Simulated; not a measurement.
A plane-wave DFT run (scalar-relativistic PAW potentials unless the input names others): input and command.

```yaml
crystal:
  lattice:
    - [0.0, 3.0773014235, 3.0773014235]
    - [3.0773014235, 0.0, 3.0773014235]
    - [3.0773014235, 3.0773014235, 0.0]
  atoms:
    - { symbol: Ir, position: [0.0, 0.0, 0.0] }
    - { symbol: Rh, position: [0.5, 0.5, 0.5] }
    - { symbol: Rh, position: [0.25, 0.25, 0.25] }
    - { symbol: Rh, position: [0.75, 0.75, 0.75] }
basis:
  ecutwfc: 420
kpoints:
  mp_grid: { grid: [14, 14, 14], shift: [0.5, 0.5, 0.5] }
hamiltonian:
  xc: pbe
scf:
  occupations: { method: gaussian, width: 0.1 }
  mixing: { algorithm: anderson, beta: 0.1, ndim: 16 }
output:
  forces: true
  eigenvalues: true
  stress: true
```

```bash
dft run input.yaml --threads 1 --pin off --max-ram 2560MiB --backend cpu --events-out ev --progress --plain --runs-dir out
```

Abridged log:
```
Warning: crystal.symmetry: narrowed to the stabiliser of the k-point mesh — unitary ops 48 → 12; excluded 36 operations that carry a point of the 14×14×14 mesh (shift [0.5, 0.5, 0.5]) off the mesh (the run samples exactly the mesh kpoints.mp_grid names, as under crystal.symmetry.detect: false, and its converged state has the mesh's symmetry, not the crystal's; ε∞, the Born charges and the force constants of a linear response (`dielectric:` by the response, `phonons.method: dfpt`) are averaged over those of the crystal's operations that the state keeps within a tolerance, where `mesh_tensors`,  ...
Basis set: ecut = 420 eV, 1139 PW (Γ), exchange–correlation on 60×60×60 points (8 copies of the dense FFT grid, shifted against one another)
Bands: 41, of which v1, the nominal top of the filled ones, is band 34 counted from 1 (33 counted from 0)
Symmetry: 12 space group operations
k-points: 280 of 2744
SCF iter   1: F=—  HF=-31142.428655 eV  |F-HF|=—  |Δ(HF+E_count)|=         —  Δρ=1.30e-2  dr2=1.10e-1  ethr=1.77e-3  ⟨swp⟩=5.3  Hψ=37414  notcnv=0
SCF iter   2: F=—  HF=-31142.426561 eV  |F-HF|=—  |Δ(HF+E_count)|=   2.09e-3  Δρ=8.63e-3  dr2=3.33e-2  ethr=1.62e-4  ⟨swp⟩=1.0  Hψ=13720  notcnv=0  κ⁻¹=1.0e0(r=1)
SCF iter   3: F=—  HF=-31142.424898 eV  |F-HF|=—  |Δ(HF+E_count)|=   1.66e-3  Δρ=4.91e-3  dr2=2.45e-3  ethr=4.90e-5  ⟨swp⟩=1.0  Hψ=11196  notcnv=0  κ⁻¹=1.8e-3(r=2)
SCF iter   4: F=—  HF=-31142.425055 eV  |F-HF|=—  |Δ(HF+E_count)|=   1.57e-4  Δρ=4.39e-3  dr2=1.89e-3  ethr=3.60e-6  ⟨swp⟩=1.0  Hψ=11196  notcnv=0  κ⁻¹=3.4e-4(r=3)
SCF iter   5: F=—  HF=-31142.425895 eV  |F-HF|=—  |Δ(HF+E_count)|=   8.39e-4  Δρ=1.01e-3  dr2=6.85e-4  ethr=2.78e-6  ⟨swp⟩=2.4  Hψ=19011  notcnv=0  κ⁻¹=5.9e-6(r=4)
SCF iter   6: F=—  HF=-31142.425908 eV  |F-HF|=—  |Δ(HF+E_count)|=   1.31e-5  Δρ=1.10e-3  dr2=8.66e-4  ethr=1.01e-6  ⟨swp⟩=1.0  Hψ=11196  notcnv=0  κ⁻¹=2.9e-7(r=5)
SCF iter   7: F=—  HF=-31142.425864 eV  |F-HF|=—  |Δ(HF+E_count)|=   4.40e-5  Δρ=2.24e-4  dr2=1.14e-5  ethr=1.01e-6  ⟨swp⟩=2.0  Hψ=16028  notcnv=0  κ⁻¹=1.7e-8(r=6)
SCF iter   8: F=—  HF=-31142.425864 eV  |F-HF|=—  |Δ(HF+E_count)|=   4.99e-7  Δρ=1.93e-4  dr2=1.20e-5  ethr=1.68e-8  ⟨swp⟩=1.0  Hψ=11208  notcnv=0  κ⁻¹=1.5e-8(r=7)
SCF iter   9: F=—  HF=-31142.425867 eV  |F-HF|=—  |Δ(HF+E_count)|=   2.34e-6  Δρ=5.27e-5  dr2=1.80e-6  ethr=1.68e-8  ⟨swp⟩=2.0  Hψ=20739  notcnv=0  κ⁻¹=3.0e-9(r=8)
SCF iter  10: F=—  HF=-31142.425867 eV  |F-HF|=—  |Δ(HF+E_count)|=   1.50e-7  Δρ=3.63e-5  dr2=4.85e-7  ethr=2.65e-9  ⟨swp⟩=1.0  Hψ=11196  notcnv=0  κ⁻¹=3.0e-9(r=9)
SCF iter  11: F=-31142.425867 eV  HF=-31142.425867 eV  |F-HF|=6.06e-8  |Δ(HF+E_count)|=   1.79e-8  Δρ=9.56e-6  dr2=6.70e-8  ethr=1.47e-10  ⟨swp⟩=5.8  Hψ=41254  notcnv=0
SCF 1 converged in 11 iterations: F = -31142.425867 eV  dr2 = 6.70e-8
SCF converged after 11 iterations
Stability not checked: this state was not tested for a lower state beside it, because the mixer in use, unlike msr1, does not test its closes by its own steps (another_mixer; see scf.mixing.algorithm and scf.lower_state_search)
Free energy (F): -31142.425867 eV
Harris-Foulkes:  -31142.425867 eV  (|F-HF|=6.06e-8)
Internal energy: -31142.376047 eV  (E = F + TS)
E sigma→0 (E₀):  -31142.400957 eV
Entropy (-TS):   -0.049820 eV (-12.455 meV/atom)
Fermi energy:    21.617312 eV
--- Forces (eV/Å), atoms counted from 1 ---
  atom   1  Ir     0.00000000     0.00000000     0.00000000
  atom   2  Rh     0.00000000     0.00000000     0.00000000
  atom   3  Rh     0.00226023     0.00226023     0.00226023
  atom   4  Rh    -0.00226023    -0.00226023    -0.00226023
--- Stress (GPa, compression-positive) ---
        0.006528       0.004965       0.004965
        0.004965       0.006528       0.004965
        0.004965       0.004965       0.006528
  P = ⅓ Tr σ = 0.0065 GPa (0.065 kbar)
```

Apart from outputs, empty bands and the relaxation, which only the reference makes, the input differs from a reference run on usual settings in scf.mixing.algorithm: not typed → "anderson"; scf.mixing.beta: not typed → 0.1; scf.mixing.ndim: not typed → 16; kpoints.mp_grid.shift: not typed → [0.5, 0.5, 0.5]. The reference, at the same geometry, ended its own course with pressure 0.00 GPa, largest force 0.000 eV/Å, no gap on the mesh. This run converged in 11 SCF iterations with an energy at zero smearing 0.29 meV/atom above the reference's, pressure 0.01 GPa, largest force 0.004 eV/Å, no gap on the mesh.

It took 41 s on 1 thread of Intel(R) Xeon(R) Platinum 8259CL CPU @ 2.50GHz (Skylake/Cascade Lake) (shared host), peak memory 0.73 GiB.